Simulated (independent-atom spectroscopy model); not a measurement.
k-ratios are calculated against notional pure-element standards by Monte Carlo with 8000 tracks; absorption is included, secondary fluorescence is not, and H to Be give no line.

**Question.** At 25 keV and take-off angle 40° a compound of density 3.313 g/cm³ gives the k-ratios Na Kα 0.0934, P Kα 0.0385, Se Lα 0.596. It holds only these elements. What is its simplest formula?

**Answer.** The composition follows by iterating the matrix correction: Na₂PSe₃, with mass fractions Na 14.7 %, P 9.9 %, Se 75.5 %. The matrix corrections, mass fraction over k-ratio, are Na 1.57, P 2.56, Se 1.27; the escaping fractions of the generated X-rays are Na 0.36, P 0.29, Se 0.43.

Run: 1.1 s of CPU time on 1 thread of Intel(R) Xeon(R) Processor @ 2.60GHz (shared host), peak memory 0.87 GiB. The time includes the standards where they had not yet been cached.
